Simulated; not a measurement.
A starting guess for TiSi:

```xyz
2
Lattice="3.4625 0.0000 0.0000 -1.7312 2.9986 0.0000 0.0000 0.0000 3.3792" Properties=species:S:1:pos:R:3 pbc="T T T"
Ti     0.0000     0.0000     0.0000
Si     1.7312     0.9995     1.6896
```

Question: What pressure does PBE (plane waves, PAW) find here?

Answer: -3.1 GPa.

Question: Cell and atoms are relaxed under the start's symmetry. What changes?

Answer: The volume shrinks by 14.3 % and the energy changes by -326 meV/atom; space group P-6m2. Structure at the end of this first relaxation, on a coarse k-mesh:
```xyz
2
Lattice="2.8722 0.0000 0.0000 -1.4361 2.4874 0.0000 0.0000 0.0000 4.2066" Properties=species:S:1:pos:R:3 pbc="T T T"
Ti     0.0000     0.0000     0.0000
Si     1.4361     0.8291     2.1033
```

The cell is a constructed one: a structure type filled with these elements; neither database checked (COD, Materials Project) lists it. COD files the formula under space group No. 25, so this cell is another polymorph or a model. Its standing as an ambient phase is unchecked. Symmetry was held in the PBE relaxation; whether a distortion lowers the energy is not shown. The run is not spin-polarised.

Potentials: the later of the program's two PAW sets.
